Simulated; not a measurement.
Bi$_{2}$Te$_{3}$ in space group R-3m (No. 166; Bi on 6c, Te on 6c, Te on 3a) under volume change, PBE+D3(BJ) in a plane-wave PAW code, shape and atoms relaxed at each volume.

```csv
V (Å³/atom),E − E(relaxed) (meV/atom),P (GPa),gap on the k-mesh (eV)
30.618,41.3,4.90,0.24
31.627,16.9,2.91,0.24
32.637,(withheld),(withheld),(withheld)
33.646,0.0,0.00,0.26
34.656,3.2,-0.97,0.31
35.665,(withheld),(withheld),(withheld)
36.674,22.4,-1.84,0.55
```

**Question.** Some entries are withheld; supply them.

**Answer.** 
- 32.637, E − E(relaxed) (meV/atom): 3.9
- 32.637, P (GPa): 1.29
- 32.637, gap on the k-mesh (eV): 0.24
- 35.665, E − E(relaxed) (meV/atom): 11.4
- 35.665, P (GPa): -1.59
- 35.665, gap on the k-mesh (eV): 0.40

**Question.** What does a third-order Birch–Murnaghan fit give for V₀, B₀ and B′?

**Answer.** V₀ = 33.66 Å³/atom, B₀ = 34.5 GPa, B′ = 9.3.

The cell was relaxed with PBE+D3(BJ) under the symmetry of its start; of distortions, only those at the zone centre were tested. Spin–orbit coupling is left out wherever it is not named.

Potentials: the later of the program's two PAW sets.
